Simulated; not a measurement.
**B₅C and its competing phases**

The calculation used an electronic-structure code, DFT PBE, scalar-relativistic, plane waves, PAW. All cells share a 420 eV cutoff and Γ-centred k meshes spaced at most about 0.3 Å⁻¹ (about 0.25 or finer for metals, 2π included). No spin polarisation.

The zero of energy is the elements' standard structures at the same level; no fitted shifts are applied.

These are static total energies at zero pressure. The reference form of C is held partly by dispersion forces, which this level lacks.

The competitors are the elements and 3 reference phases of this chemical system (from databases or known types: B13C2, B4C, B6C), relaxed at the same level; other known phases may be missing.

The candidate was reached from: random cell.

```cif
data_structure
_symmetry_space_group_name_H-M 'P 1'
_symmetry_Int_Tables_number 1
_cell_length_a 4.3962
_cell_length_b 4.3962
_cell_length_c 2.8594
_cell_angle_alpha 90.000
_cell_angle_beta 90.000
_cell_angle_gamma 120.000
_cell_volume 47.86
loop_
_atom_site_label
_atom_site_type_symbol
_atom_site_fract_x
_atom_site_fract_y
_atom_site_fract_z
_atom_site_occupancy
B1 B 0.00000 0.00000 0.50000 1
B2 B 0.35981 0.41756 0.50000 1
B3 B 0.58244 0.94225 0.50000 1
B4 B 0.05775 0.64019 0.50000 1
B5 B 0.33333 0.66667 0.00000 1
C1 C 0.66667 0.33333 0.50000 1
```

Question: Into what would it decompose?

Answer: Its formation energy is 0.859 eV/atom. The lowest competing mixture at this composition is this:

```tsv
phase	space group	source	share of atoms	ΔE_f (eV/atom)
B13C2	R-3m (No. 166)	Materials Project	0.5000	-0.071
B4C	Cm (No. 8)	Materials Project	0.5000	-0.100
```

The mixture lies at -0.085 eV/atom, and the candidate lies 0.94 eV/atom above it. The candidate matches no cell in the subsets of the Crystallography Open Database and the Materials Project at hand. A phase this far over the hull is unlikely to be made. It holds B–B bonds in all directions (shortest 1.72 Å).
